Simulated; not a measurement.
Starting cell, ScSi (space group Cmcm):

```
ScSi
1.0
    1.95425    -4.86628     0.00000
    1.95425     4.86628     0.00000
    0.00000     0.00000     3.61065
Sc Si
2 2
Direct
  0.13885   0.86115   0.75000
  0.86115   0.13885   0.25000
  0.41825   0.58175   0.75000
  0.58175   0.41825   0.25000
```

The atoms are displaced by Q × the pattern below (from a DFPT mode at Γ, largest move 1; Q in Å), at fixed cell.

```csv
atom,x,y,z
Sc1,-0.660,0.000,0.000
Sc2,0.660,0.000,0.000
Si3,-1.000,0.000,0.000
Si4,1.000,0.000,0.000
```

Method: LDA (plane waves to 420 eV, PAW, scalar-relativistic). k mesh 13×13×13 (Γ-centred), Fermi-Dirac smearing 0.05 eV. Energies are smeared free energies. With partly filled bands, energies and forces of such displacements shift with the k mesh and the smearing. ScSi is run without spin polarisation. ScSi was relaxed with its symmetry unable to fall. This structure of ScSi comes from the Materials Project and wasn't matched to a measured cell, so whether it has been observed is unchecked. The zero of ΔE is the undisplaced structure. The last digit holds for this mesh only.

```json
[
 {"Q (Å)": "-0.2800", "ΔE (meV/cell)": "1581.1"},
 {"Q (Å)": "-0.2333", "ΔE (meV/cell)": "1088.5"},
 {"Q (Å)": "-0.1867", "ΔE (meV/cell)": "withheld"},
 {"Q (Å)": "-0.1400", "ΔE (meV/cell)": "383.9"},
 {"Q (Å)": "-0.0933", "ΔE (meV/cell)": "169.0"},
 {"Q (Å)": "-0.0467", "ΔE (meV/cell)": "41.8"},
 {"Q (Å)": "0.0000", "ΔE (meV/cell)": "0.0"},
 {"Q (Å)": "0.0467", "ΔE (meV/cell)": "41.8"},
 {"Q (Å)": "0.0933", "ΔE (meV/cell)": "169.0"},
 {"Q (Å)": "0.1400", "ΔE (meV/cell)": "383.9"},
 {"Q (Å)": "0.1867", "ΔE (meV/cell)": "withheld"},
 {"Q (Å)": "0.2333", "ΔE (meV/cell)": "1088.5"},
 {"Q (Å)": "0.2800", "ΔE (meV/cell)": "1581.1"}
]
```

### Question
Fit an even polynomial form (powers 2, 4, 6) to the given rows and predict ΔE at Q = -0.1867.

### Answer
Least squares on the 11 given rows: ΔE = (19260)·Q² + (18080)·Q⁴ + (-83280)·Q⁶, in meV/cell with Q in Å; root-mean-square residual 0.14 meV/cell. At -0.1867 the fit gives 689.8 meV/cell; the calculation gives 689.6 meV/cell, so the interpolation is off by 0.2 (+0.0 %). The quadratic term alone would give 671.3 meV/cell.

(For displaced atoms, the force is minus the slope of the energy, and its curvature is a force constant, which sets phonon frequencies.)
